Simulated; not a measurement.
ZnGa₂O₄ (spinel, Fd-3m), the unnamed program at the r²SCAN level (PAW), all energies at zero smearing, with the estimated change up to a 700 eV cutoff added, with one set of potentials and settings (totals compare only within such a set). Cell of 14 atoms (2 Zn, 4 Ga, 8 O): -26368.528 eV.

```json
[
 {"element": "Zn", "reference phase": "P6_3/mmc, 2 atoms in the cell", "E (eV/atom)": "-3325.6811"},
 {"element": "Ga", "reference phase": "Cmce, 4 atoms in the cell", "E (eV/atom)": "-3790.2722"},
 {"element": "O", "reference phase": "C2/m, 4 atoms in the cell, spin-polarised", "E (eV/atom)": "-566.0346"}
]
```

Formation energy per atom, worked out: (-26368.528 − 2×(-3325.6811) − 4×(-3790.2722) − 8×(-566.0346))/14 = -1.986 eV/atom (-192 kJ per mol of atoms), at 0 K, without zero-point energy or fitted corrections.

Symmetry was held in the r²SCAN relaxation. The references are the lowest solids computed at this level, not always the standard phases (solids in place of the gases).

Potentials: the earlier of the program's two PAW sets.
